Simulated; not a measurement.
Consider the following.

TaC (rock salt)

```xyz
4
Lattice="0.0000 4.4759 4.4759 2.2379 0.0000 2.2379 2.2379 2.2379 0.0000" Properties=species:S:1:pos:R:3 pbc="T T T"
C      0.0000     0.0000     0.0000
C      0.0000     2.2379     2.2379
Ta     2.2379     2.2379     2.2379
Ta     2.2379     4.4759     4.4759
```

In each cell atom 1 (C, nearest neighbour Ta at 2.238 Å; its periodic images, 3.2 Å or more away, move with it) moves by s·(0.707, 0.707, 0.000) (along Cartesian [110]), the rest being held.

Calculation: PBE (plane waves to 420 eV, PAW, scalar-relativistic). k mesh 7×14×14 (Γ-centred), Fermi-Dirac smearing 0.05 eV. E stands for the smeared free energy. With partly filled bands, energies and forces of such displacements shift with the k mesh and the smearing. Spin-orbit coupling is left out, though Ta is heavy. TaC is run without spin polarisation. TaC was relaxed with its symmetry unable to fall. The zero of ΔE is the undisplaced structure.

The scan covers s from -0.220 to 0.220 Å in 11 points.

Q: Is the energy the same for equal positive and negative displacements?

A: Even: the same for both signs. With its periodic images moving along, the atom's site symmetry in this cell is -3m.

Q: What is the force constant k = d²E/ds² of this move at s = 0?

A: 14.3 eV/Å².

(For displaced atoms, the force is minus the slope of the energy, and its curvature is a force constant, which sets phonon frequencies.)
